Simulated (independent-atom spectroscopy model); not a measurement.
Calculated: specular X-ray reflectivity by Parratt recursion with Névot-Croce roughness and Henke factors; no beam divergence or background; θ is the grazing angle of incidence, not 2θ. Photon energy 8047.8 eV (λ = 1.5406 Å).

Question: A film of Rh lies on Al₂O₃ (density 3.95 g/cm³, roughness 0.97 nm). What thickness, density and surface roughness give this curve?

```tsv
θ (°)	log₁₀ R
0.07	-0.01
0.09	-0.01
0.11	-0.02
0.13	-0.02
0.15	-0.02
0.17	-0.03
0.19	-0.03
0.21	-0.04
0.23	-0.04
0.25	-0.05
0.27	-0.05
0.29	-0.06
0.31	-0.06
0.33	-0.07
0.35	-0.08
0.37	-0.09
0.39	-0.11
0.41	-0.13
0.43	-0.17
0.45	-0.23
0.47	-0.38
0.49	-0.58
0.51	-0.83
0.53	-0.89
0.55	-1.09
0.57	-1.28
0.59	-1.20
0.61	-1.40
0.63	-1.67
0.65	-1.52
0.67	-1.55
0.69	-1.87
0.71	-1.99
0.73	-1.79
0.75	-1.85
0.77	-2.18
0.79	-2.31
0.81	-2.09
0.83	-2.09
0.85	-2.36
0.87	-2.63
0.89	-2.43
0.91	-2.32
0.93	-2.48
0.95	-2.82
0.97	-2.81
0.99	-2.61
1.01	-2.62
1.03	-2.87
1.05	-3.13
```

Answer: The curve was made with thickness 42.3 nm, density 11.86 g/cm³ and roughness 0.67 nm. In a fit the fringe spacing fixes the thickness, the fringe contrast, and the critical angle where the film's is the higher one, the density, and the decay at high angle the roughness.
